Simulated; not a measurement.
Relaxation of a generated trial cell of In in the AFLOW prototype A_tI8_139_h (as in C); 4 atoms in the cell, which starts as I4/mmm (No. 139), tI8; a = b = 7.264 Å, c = 4.170 Å, α = β = γ = 90.00°. Method: PBE (plane waves to 420 eV, PAW, scalar-relativistic). Γ-centred k-mesh 9×9×9 on the run's cell (coarser than for final values), Fermi–Dirac smearing 0.05 eV. This is the first round of the run.

The optimiser's lines from the output (shortened; P is positive under compression):

```
relax step   1: F+E_penalty+E_count = -22387.95175562 eV  Δ(F+E_penalty+E_count) = +0.000e0 eV  max|allowed force component| = 8.501e-2 eV/Å  Δτ_max = 0.0000 Å  P = +20.872 GPa  Ω = 110.040 Å³  (9 SCF iters, dr2 threshold 1.00e-7 eV, accepted)
relax step   2: F+E_penalty+E_count = -22389.34448120 eV  Δ(F+E_penalty+E_count) = -1.393e0 eV  max|allowed force component| = 8.639e-3 eV/Å  Δτ_max = 0.0093 Å  P = +10.168 GPa  Ω = 124.711 Å³  (6 SCF iters, dr2 threshold 4.00e-7 eV, accepted)
relax step   3: F+E_penalty+E_count = -22389.96044260 eV  Δ(F+E_penalty+E_count) = -6.160e-1 eV  max|allowed force component| = 2.764e-2 eV/Å  Δτ_max = 0.0113 Å  P = +4.784 GPa  Ω = 137.720 Å³  (6 SCF iters, dr2 threshold 4.00e-7 eV, accepted)
relax step   4: F+E_penalty+E_count = -22390.21583316 eV  Δ(F+E_penalty+E_count) = -2.554e-1 eV  max|allowed force component| = 2.582e-2 eV/Å  Δτ_max = 0.0211 Å  P = +1.718 GPa  Ω = 148.765 Å³  (6 SCF iters, dr2 threshold 4.00e-7 eV, accepted)
relax step   5: F+E_penalty+E_count = -22390.28455861 eV  Δ(F+E_penalty+E_count) = -6.873e-2 eV  max|allowed force component| = 5.536e-2 eV/Å  Δτ_max = 0.0337 Å  P = -0.035 GPa  Ω = 155.068 Å³  (5 SCF iters, dr2 threshold 4.00e-7 eV, accepted)
relax step   6: F+E_penalty+E_count = -22390.30427435 eV  Δ(F+E_penalty+E_count) = -1.972e-2 eV  max|allowed force component| = 1.590e-2 eV/Å  Δτ_max = 0.0409 Å  P = +0.063 GPa  Ω = 152.092 Å³  (5 SCF iters, dr2 threshold 1.92e-7 eV, accepted)
relax step   7: F+E_penalty+E_count = -22390.31591675 eV  Δ(F+E_penalty+E_count) = -1.164e-2 eV  max|allowed force component| = 2.315e-2 eV/Å  Δτ_max = 0.0467 Å  P = -0.035 GPa  Ω = 149.228 Å³  (5 SCF iters, dr2 threshold 4.00e-7 eV, accepted)
relax step   8: F+E_penalty+E_count = -22390.31677716 eV  Δ(F+E_penalty+E_count) = -8.604e-4 eV  max|allowed force component| = 4.508e-3 eV/Å  Δτ_max = 0.0031 Å  P = -0.083 GPa  Ω = 148.658 Å³  (5 SCF iters, dr2 threshold 1.47e-7 eV, accepted)
relax step   9: F+E_penalty+E_count = -22390.31694289 eV  Δ(F+E_penalty+E_count) = -1.657e-4 eV  max|allowed force component| = 7.712e-4 eV/Å  Δτ_max = 0.0012 Å  P = +0.011 GPa  Ω = 148.196 Å³  (4 SCF iters, dr2 threshold 7.06e-8 eV, accepted)
relax step  10: F+E_penalty+E_count = -22390.38282070 eV  Δ(F+E_penalty+E_count) = -6.588e-2 eV  max|allowed force component| = 5.318e-3 eV/Å  Δτ_max = 0.0000 Å  P = +0.786 GPa  Ω = 148.196 Å³  stress off target by 2.00e0 GPa  SCF on the basis re-selected at this cell (its energy is not comparable with the rows above)  (8 SCF iters)
relax step  11: F+E_penalty+E_count = -22390.41385143 eV  Δ(F+E_penalty+E_count) = -3.103e-2 eV  max|allowed force component| = 2.178e-2 eV/Å  Δτ_max = 0.0291 Å  P = +0.342 GPa  Ω = 148.928 Å³  (5 SCF iters, dr2 threshold 4.00e-7 eV, accepted)
relax step  12: F+E_penalty+E_count = -22390.46486420 eV  Δ(F+E_penalty+E_count) = -5.101e-2 eV  max|allowed force component| = 5.419e-2 eV/Å  Δτ_max = 0.0751 Å  P = -0.106 GPa  Ω = 146.430 Å³  (6 SCF iters, dr2 threshold 4.00e-7 eV, accepted)
relax step  13: F+E_penalty+E_count = -22390.59255321 eV  Δ(F+E_penalty+E_count) = -1.277e-1 eV  max|allowed force component| = 1.513e-1 eV/Å  Δτ_max = 0.0968 Å  P = -0.365 GPa  Ω = 139.985 Å³  (6 SCF iters, dr2 threshold 4.00e-7 eV, accepted)
relax step  14: F+E_penalty+E_count = -22390.84870883 eV  Δ(F+E_penalty+E_count) = -2.562e-1 eV  max|allowed force component| = 2.895e-1 eV/Å  Δτ_max = 0.1121 Å  P = -0.646 GPa  Ω = 131.786 Å³  (7 SCF iters, dr2 threshold 4.00e-7 eV, accepted)
relax step  15: F+E_penalty+E_count = -22391.20163289 eV  Δ(F+E_penalty+E_count) = -3.529e-1 eV  max|allowed force component| = 1.925e-1 eV/Å  Δτ_max = 0.1648 Å  P = -0.789 GPa  Ω = 122.221 Å³  (7 SCF iters, dr2 threshold 4.00e-7 eV, accepted)
relax step  16: F+E_penalty+E_count = -22391.14558073 eV  Δ(F+E_penalty+E_count) = +5.605e-2 eV  max|allowed force component| = 3.742e-1 eV/Å  Δτ_max = 0.1556 Å  P = +2.291 GPa  Ω = 111.098 Å³  (7 SCF iters, dr2 threshold 4.00e-7 eV, rejected (line search))
relax step  17: F+E_penalty+E_count = -22391.27894806 eV  Δ(F+E_penalty+E_count) = -7.732e-2 eV  max|allowed force component| = 7.059e-3 eV/Å  Δτ_max = 0.0846 Å  P = +0.053 GPa  Ω = 116.802 Å³  (10 SCF iters, accepted)
relax step  18: F+E_penalty+E_count = -22391.27915601 eV  Δ(F+E_penalty+E_count) = -2.079e-4 eV  max|allowed force component| = 5.390e-4 eV/Å  Δτ_max = 0.0022 Å  P = -0.022 GPa  Ω = 116.981 Å³  (3 SCF iters, dr2 threshold 1.97e-7 eV, accepted)
relax step  19: F+E_penalty+E_count = -22391.27926369 eV  Δ(F+E_penalty+E_count) = -1.077e-4 eV  max|allowed force component| = 1.202e-6 eV/Å  Δτ_max = 0.0001 Å  P = -0.000 GPa  Ω = 116.934 Å³  (3 SCF iters, dr2 threshold 5.94e-8 eV, accepted)
relax step  20: F+E_penalty+E_count = -22391.28519009 eV  Δ(F+E_penalty+E_count) = -5.926e-3 eV  max|allowed force component| = 5.449e-6 eV/Å  Δτ_max = 0.0000 Å  P = +0.117 GPa  Ω = 116.934 Å³  stress off target by 3.93e-1 GPa  SCF on the basis re-selected at this cell (its energy is not comparable with the rows above)  (7 SCF iters)
relax step  21: F+E_penalty+E_count = -22391.28573682 eV  Δ(F+E_penalty+E_count) = -5.467e-4 eV  max|allowed force component| = 1.189e-5 eV/Å  Δτ_max = 0.0000 Å  P = +0.025 GPa  Ω = 117.273 Å³  (3 SCF iters, dr2 threshold 3.85e-7 eV, accepted)
relax step  22: F+E_penalty+E_count = -22391.28573388 eV  Δ(F+E_penalty+E_count) = +2.945e-6 eV  max|allowed force component| = 1.704e-5 eV/Å  Δτ_max = 0.0000 Å  P = -0.000 GPa  Ω = 117.369 Å³  (4 SCF iters, dr2 threshold 6.99e-9 eV, accepted)
relax step  23: F+E_penalty+E_count = -22391.28581026 eV  Δ(F+E_penalty+E_count) = -7.638e-5 eV  max|allowed force component| = 1.704e-5 eV/Å  Δτ_max = 0.0000 Å  P = +0.000 GPa  Ω = 117.369 Å³  stress off target by 4.28e-4 GPa  SCF on the basis re-selected at this cell (its energy is not comparable with the rows above)  (4 SCF iters)
```

From the first to the last row the energy changes by -0.83 eV/atom and the volume by +6.7 %. The last row is marked as not comparable with the walk above it, whose basis was carried along; it does compare with step 1, since both stand on a basis selected at the nominal cutoff for their own cell.

Energy and pressure jump between steps 9 and 10 at one geometry, where the plane-wave basis was selected anew. While the cell walks, the set of plane waves is carried along, so its effective cutoff drifts with the strain; re-selecting it at 420 eV moved the energy by -0.016 eV/atom and the pressure by 0.8 GPa. Only step 1 and rows on a re-selected basis compare with each other.

Step 16 was rejected by the optimiser.

Later rounds, restarted from the end of this one on a renewed k-mesh, logged 6 more steps and released under 0.01 eV/atom more. The final structure after all rounds: Pm-3m (No. 221), cP1, AFLOW prototype A_cP1_221_a (A_h); a = b = c = 3.0902 Å, α = β = γ = 90.00°. Between re-selections the logged energies stand on a plane-wave basis carried along with the cell. No spin polarisation in the result.

The run could not lose the symmetry of its start: the end is stationary, and may be a saddle point rather than a minimum.

The relaxed structure here is a generated cell of In: the first start was made by placing the elements on the sites of a structure type, and the end was not matched to a known phase here, so it may be hypothetical. Known forms of In include space group No. 139.
